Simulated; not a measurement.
GaP:
```xyz
2
Lattice="3.1622 0.0000 0.0000 0.0000 3.1622 0.0000 0.0000 0.0000 3.1622" Properties=species:S:1:pos:R:3 pbc="T T T"
Ga     0.0000     0.0000     0.0000
P      1.5811     1.5811     1.5811
```

Relaxed with PBEsol. Special points in fractions of this cell's reciprocal vectors: Γ (0.000, 0.000, 0.000); X (0.000, 0.500, 0.000); M (0.500, 0.500, 0.000); R (0.500, 0.500, 0.500).

Question: List the band energies nearest the Fermi level at these points for plane-wave PAW PBEsol.

Answer: In eV from the Fermi level; about four levels below and three above (degenerate sets whole), none deeper than 8.9 eV; … stands for higher levels left out; points with the same levels are listed once.

```json
[
 {"k": "Γ", "below": "-0.79 -0.79 -0.79 -0.70", "above": "4.30 4.30 …"},
 {"k": "X", "below": "–", "above": "1.32 1.32 3.72"},
 {"k": "M", "below": "-5.87 -5.87 -4.80", "above": "2.22 7.88 7.88"},
 {"k": "R", "below": "-1.33 -0.89 -0.89 -0.89", "above": "…"}
]
```

Space group Pm-3m (CsCl type). The cell is a constructed one: a structure type filled with these elements; neither database checked (COD, Materials Project) lists it. It is not the phase usual at ambient conditions (space group No. 216). Symmetry was held in the PBEsol relaxation. At this level the phase is mechanically unstable. Spin–orbit coupling is left out wherever it is not named.

Potentials: the earlier of the program's two PAW sets. The files were generated under PBE; for other functionals the program regenerates the frozen cores, and for LDA and PBEsol the local potential too.
